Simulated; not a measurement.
**NiSb — 61Ni nuclear quadrupole resonance**

Cell: a COD entry (perhaps calculated rather than measured), whose atoms a relaxation with PBE at fixed cell left in place.

```xyz
4
Lattice="3.9400 0.0000 0.0000 -1.9700 3.4121 0.0000 0.0000 0.0000 5.1400" Properties=species:S:1:pos:R:3 pbc="T T T"
Ni    0.0000    0.0000    0.0000
Ni    0.0000    0.0000    2.5700
Sb    0.0000    2.2748    1.2850
Sb    1.9700    1.1374    3.8550
```

Atom numbers follow the list; atoms alike are taken as one site, whose name carries the number of the first.

The numbers come from a DFT calculation (PBE, plane waves and PAW, scalar-relativistic, collinear spin, 420 eV cutoff, Γ-centred 10×10×7 k-points, Fermi–Dirac smearing 0.05 eV). Start moments as typed (μB): 3 on each Ni, none on the rest. The program fits them to the shells of the files, so those used differ somewhat.

61Ni: I = 3/2, Q = 162.0 mb (year-2017 value). Static lattice, zero field.

**Question.** Predict the zero-field 61Ni lines of each site.

**Answer.** For I = 3/2 there is one line, ν = (|C_Q|/2)(1 + η²/3)^½.

| site | atoms | V_zz (10²¹ V/m²) | C_Q (MHz) | η | line frequencies (MHz) |
| --- | --- | --- | --- | --- | --- |
| Ni | 1, 2 | -2.27 | -8.91 | 0.00 | 4.45 |

An axis of threefold or higher order runs through Ni, so V_zz lies along it and η is zero.

The run finds no gap above 0.1 eV (a metal, or nearly one), so the gradients can move by 10 % or more with the k-mesh. Without spin–orbit coupling (the program notes it for Sb) the gradients can shift by some per cent, and by up to a factor of two, as the program warns. With these PAW files V_zz is typically within 2 to 3 % of all-electron values, but misses above 10 % occur on Ni. The start moments die out, and the run ends without spin.

Run time: the run behind this (4 atoms in its input) needed 37 s of wall time on one thread of Arm Neoverse V2, with a peak memory of 0.58 GiB. Command: `dft run input.yaml --threads 1 --pin off --max-ram 3072MiB --backend cpu --events-out ev --progress --plain --runs-dir out`. The host was shared with other jobs. The program was a development build.
